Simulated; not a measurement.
PmBi (CsCl-type structure)

Level of theory: DFT, PBE+U (U_eff = 6 eV on Pm 4f), scalar-relativistic, collinear spin; plane waves to 600 eV with PAW datasets, 8×8×8 k-mesh, Gaussian smearing of 0.05 eV; PAW files: the program's generated set soft_2.

```xyz
2
Lattice="4.1211 0.0000 0.0000 0.0000 4.1211 0.0000 0.0000 0.0000 4.1211" Properties=species:S:1:pos:R:3 pbc="T T T"
Pm    0.0000    0.0000    0.0000
Bi    2.0606    2.0606    2.0606
```

This is a trial structure: such lanthanide and actinide compounds mostly take the rock-salt structure.

Magnetic state: ferromagnetic, site spin moments Pm 4.93 μB.

**Question.** Which orbitals carry the states at the Fermi level, and how many states are there?

**Answer.** Within 0.1 eV of it: Bi 6p 65 %, Pm 5d 27 % (shares among the projected shells; no valence p shell of Pm is among them). The density of states at the Fermi level is about 2.1 states/eV per cell, averaged over 0.3 eV.

Density of states (tetrahedra, averaged over 0.3 eV; states/eV per cell of 2 atoms; energy in eV from the Fermi level; projections on Löwdin-orthogonalised atomic orbitals, summed over sites):

```
    E  total  Pm 4f up  Bi 6p  Pm 5d up  Pm 5d down  Pm 6s
-4.00    0.0       0.0    0.0       0.0         0.0    0.0
-3.70    0.1       0.0    0.1       0.0         0.0    0.0
-3.40    0.4       0.0    0.2       0.1         0.0    0.1
-3.10    0.7       0.0    0.4       0.1         0.1    0.1
-2.80    1.4       0.0    0.8       0.2         0.1    0.2
-2.50    2.8       0.1    1.8       0.3         0.3    0.2
-2.20    2.1       0.2    1.3       0.2         0.2    0.1
-1.90    4.8       3.1    1.2       0.2         0.2    0.0
-1.60    4.8       3.5    0.9       0.2         0.1    0.0
-1.30    7.7       6.6    0.8       0.1         0.2    0.0
-1.00    3.7       2.5    0.8       0.2         0.1    0.0
-0.70    1.5       0.2    0.8       0.2         0.2    0.0
-0.40    1.3       0.1    0.8       0.2         0.1    0.0
-0.10    1.8       0.1    1.1       0.3         0.2    0.0
 0.20    2.0       0.1    1.3       0.3         0.3    0.0
 0.50    1.0       0.0    0.6       0.2         0.1    0.0
 0.80    0.6       0.0    0.2       0.3         0.1    0.0
 1.10    1.5       0.0    0.2       1.1         0.1    0.1
 1.40    1.3       0.0    0.1       0.7         0.3    0.1
 1.70    1.6       0.0    0.1       0.4         1.0    0.1
 2.00    1.3       0.0    0.1       0.2         0.8    0.1
 2.30    1.0       0.0    0.1       0.3         0.4    0.1
 2.60    2.2       0.0    0.1       1.4         0.2    0.2
 2.90    2.6       0.0    0.1       1.6         0.4    0.2
 3.20    3.5       0.0    0.1       1.0         1.6    0.2
 3.50    2.6       0.0    0.1       0.4         1.4    0.1
 3.80    1.9       0.0    0.1       0.5         0.9    0.1
 4.10    1.2       0.0    0.2       0.5         0.4    0.0
```

Open d and f shells can converge to several self-consistent states; this is the one that the run reached. Scalar-relativistic only: spin–orbit splittings of the heavy atoms' levels are missing. The order of the orbitals lowers the symmetry, along an axis that is one of several equivalent ones. Site moments are of spin, integrated over atomic spheres. The run holds 1.0 f electrons more on Pm than the trivalent ion has, so it is divalent here. In such compounds it is trivalent as a rule, so this state is likely an artefact, and the extra f charge swells the ion. The moments were started parallel, and the real magnetic order may be another.

The state of the open shells isn't shown to be the lowest, and forces and pressures are less sure for it.

Cost: the PBE+U single point behind this (2 atoms in its input) took 63 s of wall time on 2 threads of Arm Neoverse V2, with a peak memory of 1.4 GiB. Command: `dft run input.yaml --threads 2 --pin off --max-ram 2662MiB --backend cpu --events-out ev --progress --plain --runs-dir out`. The host was shared, so the time is rough. The program was a development build.
